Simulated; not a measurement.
TiGeN₄Si:
```yaml
crystal:
  lattice:
    - [2.98374, 0.00000, 0.00000]
    - [-1.49187, 2.58400, 0.00000]
    - [0.00000, 0.00000, 40.00000]
  atoms:
    - { symbol: N, position: [0.66667, 0.33333, 0.41406] }
    - { symbol: Si, position: [0.00000, 0.00000, 0.42593] }
    - { symbol: N, position: [0.00000, 0.00000, 0.46940] }
    - { symbol: Ti, position: [0.33333, 0.66667, 0.49709] }
    - { symbol: N, position: [0.66667, 0.33333, 0.52440] }
    - { symbol: Ge, position: [0.66667, 0.33333, 0.57064] }
    - { symbol: N, position: [0.00000, 0.00000, 0.58594] }
```
The layer is periodic in x and y and isolated along z.

Relaxed with r²SCAN+D4. The unnamed program at the r²SCAN+D4 level (PAW) gives a gap of 1.05 eV.

Problem. What gap does HSE06 give on the same cell (PAW)?

Solution. 1.77 eV, 0.72 eV more. The hybrid was solved on a coarser mesh and at special points; its gap is the smallest among all of these.

```tsv
k	v1 r²SCAN+D4	c1 r²SCAN+D4	v1 HSE06	c1 HSE06
Γ	0.00	2.05	___	___
M	-1.04	1.05	-1.18	1.77
K	-1.45	2.62	___	___
```

Problem. Top valence (v1) and lowest conduction level (c1) in eV from each method's valence maximum (which need not be a listed point): supply the withheld HSE06 values.

Solution. 
- K, v1 HSE06: -1.63
- K, c1 HSE06: 3.63
- Γ, v1 HSE06: 0.00
- Γ, c1 HSE06: 2.93

Cost on shared cores: the r²SCAN+D4 run (SCF on a 18×18×1 mesh, then bands and DOS) about 5 core-minutes (a rough figure), the HSE06 run (SCF on 9×9×1, then a few points) around 12 core-minutes (rough); the tasks are unlike.

Space group P3m1 (Janus MA2Z4-type). The layer was typed in or built on a layer type; whether it exists free-standing was not checked. Symmetry was held in the r²SCAN+D4 relaxation; whether a distortion lowers the energy is not shown. No spin polarisation was allowed. Spin–orbit coupling is left out wherever it is not named.

Potentials: the later of the program's two PAW sets.
